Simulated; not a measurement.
A run. Input:

Input:
```yaml
crystal:
  lattice:
    - [0.0, 3.96, 3.96]
    - [3.96, 0.0, 3.96]
    - [3.96, 3.96, 0.0]
  atoms:
    - { symbol: Sr, position: [0.0, 0.0, 0.0], spin: 0.0 }
    - { symbol: Ti, position: [0.25, 0.25, 0.25], spin: 1.0 }
    - { symbol: O, position: [0.0, 0.0, 0.5], spin: 0.0 }
    - { symbol: O, position: [0.0, 0.5, 0.0], spin: 0.0 }
    - { symbol: O, position: [0.5, 0.0, 0.0], spin: 0.0 }
    - { symbol: Ba, position: [0.5, 0.5, 0.5], spin: 0.0 }
    - { symbol: Ti, position: [0.75, 0.75, 0.75], spin: 1.0 }
    - { symbol: O, position: [0.5, 0.5, 0.0], spin: 0.0 }
    - { symbol: O, position: [0.5, 0.0, 0.5], spin: 0.0 }
    - { symbol: O, position: [0.0, 0.5, 0.5], spin: 0.0 }
kpoints:
  mp_grid: { grid: [5, 5, 5] }
basis: { xc_grid: 2 }
hamiltonian:
  xc: pbe
  pseudopotentials: { kind: paw }
magnetization: { spin_polarized: true }
scf:
  occupations: { method: gaussian, width: 0.05 }
relax:
  f_tol: 0.02
  max_steps: 150
  cell: {}
output: { eigenvalues: true, populations: true }
```

Output (shortened):

```
Pseudopotential: Sr, paw, valence charge 10
Pseudopotential: Ti, paw, valence charge 12
Pseudopotential: O, paw, valence charge 6
Pseudopotential: Ba, paw, valence charge 10
Functional definition: PBE
Crystal: 10 atoms, lattice volume = 124.198 Å³
Basis set: ecut = 420 eV, 2421 PW (Γ), exchange–correlation on 80×80×80 points (8 copies of the dense FFT grid, shifted against one another)
Bands: 51, of which v1, the nominal top of the filled ones, is band 40 counted from 1 (39 counted from 0)
Symmetry: 48 space group operations
Space group: Fm-3m (ITA 225), of the structure as read, at distance tolerance 5.0e-5 Å
k-points: 10 of 125
Starting moments: Σ|m| = 2 μB on 2 of 10 sites
Mixer restart at iter 1: flushing history
spin=Collinear: Resta preconditioning applied to the charge; magnetization (m = ρ↑ − ρ↓) channel mixes plain (no charge-response kernel on spin).
Mixer restart at iter 4: flushing history
WARN: the starting moments were not kept: the SCF closed with an absolute magnetisation of 1.1e-6 μB, where they sum to 2 μB in size (2 sites) …
SCF 1 converged in 12 iterations: F = -17913.977679 eV  dr2 = 2.26e-10
relax step   1: F+E_penalty+E_count = -17913.97767859 eV  Δ(F+E_penalty+E_count) = +0.000e0 eV  max|allowed force component| = 0.0 eV/Å  Δτ_max = 0.0000 Å  P = +2.544 GPa  Ω = 124.198 Å³  (12 SCF iters, dr2 threshold 1.00e-7 eV, accepted)
Crystal: 10 atoms, lattice volume = 126.007 Å³
Basis set: ecut = 420 eV, 2445 PW (Γ), exchange–correlation on 80×80×80 points (8 copies of the dense FFT grid, shifted against one another)
Starting moments: Σ|m| = 2 μB on 2 of 10 sites; this step starts from the density that it was given
spin=Collinear: Resta preconditioning applied to the charge; magnetization (m = ρ↑ − ρ↓) channel mixes plain (no charge-response kernel on spin).
the starting moments were not kept: the SCF closed with an absolute magnetisation of 2.7e-6 μB, where they sum to 2 μB in size (2 sites) …
SCF 2 converged in 8 iterations: F = -17913.985324 eV  dr2 = 5.25e-8
relax step   2: F+E_penalty+E_count = -17913.98532401 eV  Δ(F+E_penalty+E_count) = -7.645e-3 eV  max|allowed force component| = 2.277e-19 eV/Å  Δτ_max = 0.0000 Å  P = -0.042 GPa  Ω = 126.007 Å³  energy of the carried Pulay correction = -6.296e-3 eV  (8 SCF …
Crystal: 10 atoms, lattice volume = 126.007 Å³
spin=Collinear: Resta preconditioning applied to the charge; magnetization (m = ρ↑ − ρ↓) channel mixes plain (no charge-response kernel on spin).
the starting moments were not kept: the SCF closed with an absolute magnetisation of 2.5e-8 μB, where they sum to 2 μB in size (2 sites) …
SCF 3 converged in 7 iterations: F = -17913.992320 eV  dr2 = 6.36e-11
relax step   3: F+E_penalty+E_count = -17913.99232007 eV  Δ(F+E_penalty+E_count) = -6.996e-3 eV  max|allowed force component| = 2.168e-19 eV/Å  Δτ_max = 0.0000 Å  P = +0.054 GPa  Ω = 126.007 Å³  stress off target by 5.39e-2 GPa  SCF on the basis re-selected …
Crystal: 10 atoms, lattice volume = 126.045 Å³
spin=Collinear: Resta preconditioning applied to the charge; magnetization (m = ρ↑ − ρ↓) channel mixes plain (no charge-response kernel on spin).
the starting moments were not kept: the SCF closed with an absolute magnetisation of 2.8e-7 μB, where they sum to 2 μB in size (2 sites) …
SCF 4 converged in 7 iterations: F = -17913.992195 eV  dr2 = 1.28e-9
relax step   4: F+E_penalty+E_count = -17913.99219522 eV  Δ(F+E_penalty+E_count) = +1.249e-4 eV  max|allowed force component| = 2.855e-19 eV/Å  Δτ_max = 0.0000 Å  P = +0.002 GPa  Ω = 126.045 Å³  energy of the carried Pulay correction = -1.316e-4 eV  (7 SCF …
Crystal: 10 atoms, lattice volume = 126.045 Å³
spin=Collinear: Resta preconditioning applied to the charge; magnetization (m = ρ↑ − ρ↓) channel mixes plain (no charge-response kernel on spin).
the starting moments were not kept: the SCF closed with an absolute magnetisation of 2.2e-8 μB, where they sum to 2 μB in size (2 sites) …
SCF 5 converged in 6 iterations: F = -17913.992195 eV  dr2 = 6.11e-11
relax step   5: F+E_penalty+E_count = -17913.99219522 eV  Δ(F+E_penalty+E_count) = -9.350e-10 eV  max|allowed force component| = 3.650e-19 eV/Å  Δτ_max = 0.0000 Å  P = +0.003 GPa  Ω = 126.045 Å³  stress off target by 3.19e-3 GPa  SCF on the basis re-selected …
the relaxation's final electronic state is not compared with the one that a single-point calculation of its input finds at the relaxed geometry …
SCF converged after 6 iterations
Stability not checked: this state was not tested for a lower state beside it, because too few of the mixer's solves of this state at the end of the SCF gave a …
Magnetization: 0.0000 μB (40.0000 up, 40.0000 down)
Absolute magnetization: 0.0000 μB (∫|ρ↑−ρ↓|, with the PAW one-centre terms)
Spin contamination: 0.0000 ħ² per cell (⟨S²⟩ above its minimum at these occupations)
Per-site moments (μB) at R_I (Å): [(3.174076014033746e-10, 1.1607552251033948), (1.1702881494883337e-9, 0.8207778909683281), (-1.7950140258684419e-9, 0.8207778909683282), (-1.7950140602203366e-9, 0.8207778909683281), (-1.7950140255484357e-9, …
Free energy (F): -17913.992195 eV
Harris-Foulkes:  -17913.992195 eV  (|F-HF|=4.37e-11)
Internal energy: -17913.992195 eV  (E = F + TS)
E sigma→0 (E₀):  -17913.992195 eV
Fermi energy:    10.791381 eV
--- Per-component energies (eV) ---
  E_band       = -366.131374
  E_kinetic    = 2014.075579
  E_local      = -4528.707211  (includes V_loc(G=0)·N_el)
  E_nonlocal   = 551.155332
  E_hartree    = 1668.434591
  E_xc         = -987.064517
  E_vxc        = -1117.193628  (∫ρ·V_xc dr)
  E_paw        = -10957.593951  (= ΣΔE_a)
  E_vpaw       = -622.345468  (= ΣTr[D̂ρ^β])
  E_aug_tail   = 0.015053  (compensation charges beyond the density's cutoff)
  E_ewald      = -5674.307071
  E_smearing   =  0.000000  (= −TS)
  E_closure    =  0.000000  (closes the sum)
  Σ components = -17913.992195   (vs F -17913.992195, Δ=0.00e0)
--- Forces (eV/Å), atoms counted from 1 ---
  atom   1  Sr     0.00000000     0.00000000     0.00000000
  atom   2  Ti     0.00000000     0.00000000     0.00000000
  atom   3  O      0.00000000     0.00000000     0.00000000
  atom   4  O      0.00000000     0.00000000     0.00000000
  atom   5  O      0.00000000     0.00000000     0.00000000
  atom   6  Ba     0.00000000     0.00000000     0.00000000
  atom   7  Ti     0.00000000     0.00000000     0.00000000
  atom   8  O      0.00000000     0.00000000     0.00000000
  atom   9  O      0.00000000     0.00000000     0.00000000
  atom  10  O      0.00000000     0.00000000     0.00000000
  max |Σ_I F_I| component: 1.45e-19 eV/Å
--- Stress (GPa, compression-positive) ---
        0.003194       0.000000       0.000000
        0.000000       0.003194       0.000000
        0.000000       0.000000       0.003194
  P = ⅓ Tr σ = 0.0032 GPa (0.032 kbar)
--- Band table (eV; the first three rows and the last of 20) ---
  k-point 0 ↑: bands = ["-46.6652", "-46.6624", "-22.9829", "-22.9421", "-22.9421", "-22.9421", "-22.8929", "-22.8929", "-22.8929", "-14.5652", "-7.1599", "-6.3645", "-6.3645", "-6.0967", "-6.0967", "-6.0967", "-5.0955", "-5.0955", "-5.0955", "-0.2958", …
  k-point 1 ↑: bands = ["-46.6650", "-46.6627", "-22.9941", "-22.9375", "-22.9375", "-22.9363", "-22.8976", "-22.8976", "-22.8875", "-14.5570", "-7.1550", "-6.3680", "-6.3680", "-6.3479", "-6.1557", "-6.1557", "-5.0287", "-5.0287", "-4.9018", "-0.2211", …
  k-point 2 ↑: bands = ["-46.6643", "-46.6634", "-23.0105", "-22.9252", "-22.9252", "-22.9219", "-22.9100", "-22.9100", "-22.8855", "-14.5435", "-7.0604", "-6.7612", "-6.3619", "-6.3619", "-6.2521", "-6.2521", "-4.9308", "-4.9308", "-4.6577", "-0.0956", …
  k-point 9 ↓: bands = ["-46.6641", "-46.6636", "-23.0256", "-22.9446", "-22.9260", "-22.9122", "-22.8952", "-22.8944", "-22.8901", "-14.5344", "-7.1885", "-6.9615", "-6.3470", "-6.2969", "-6.2885", "-6.2112", "-4.8106", "-4.7637", "-4.6907", "0.0860", …
--- Relaxed structure (3 steps of the walk, 3 accepted, 2 SCFs on fresh bases) ---
  F+E_penalty+E_count = -17913.99219522 eV   max|allowed force component| = 3.650e-19 eV/Å   (the final SCF, on the basis selected at the relaxed cell)
  cell:  # Å, volume = 126.0448 Å³
    - [0.0, 3.9795291683312874, 3.9795291683312874]
    - [3.9795291683312874, 0.0, 3.9795291683312874]
    - [3.9795291683312874, 3.9795291683312874, 0.0]
  atoms:
    - { symbol: Sr, position: [0.0, 0.0, 0.0] }
    - { symbol: Ti, position: [0.25, 0.25, 0.25] }
    - { symbol: O, position: [0.0, 0.0, 0.5] }
    - { symbol: O, position: [0.0, 0.5, 0.0] }
    - { symbol: O, position: [0.5, 0.0, 0.0] }
    - { symbol: Ba, position: [0.5, 0.5, 0.5] }
    - { symbol: Ti, position: [0.75, 0.75, 0.75] }
    - { symbol: O, position: [0.5, 0.5, 0.0] }
    - { symbol: O, position: [0.5, 0.0, 0.5] }
    - { symbol: O, position: [0.0, 0.5, 0.5] }
--- Löwdin populations: 10 sites ---
  site symbol       q [e]    m [muB]
     0     Sr      8.2709     0.0000
     1     Ti     10.7848     0.0000
     2      O      6.8768     0.0000
     3      O      6.8768     0.0000
     4      O      6.8768     0.0000
     5     Ba      8.2291     0.0000
     6     Ti     10.7848     0.0000
     7      O      6.8768     0.0000
     8      O      6.8768     0.0000
     9      O      6.8768     0.0000
  spilling = 0.008367 (of n_electrons = 80.000000)
```

Cost: about 110 core-seconds (a rough figure) on shared cores.

The start of the workflow was typed in or built on a structure type; neither database checked (COD, Materials Project) lists it. Whether it is the stable phase at ambient conditions was not checked. Symmetry was held in the PBE relaxation; whether a distortion lowers the energy is not shown. The workflow began spin-polarised and lost its moments. Spin–orbit coupling is left out wherever it is not named.

Potentials: the later of the program's two PAW sets.

The program is a plane-wave DFT code.
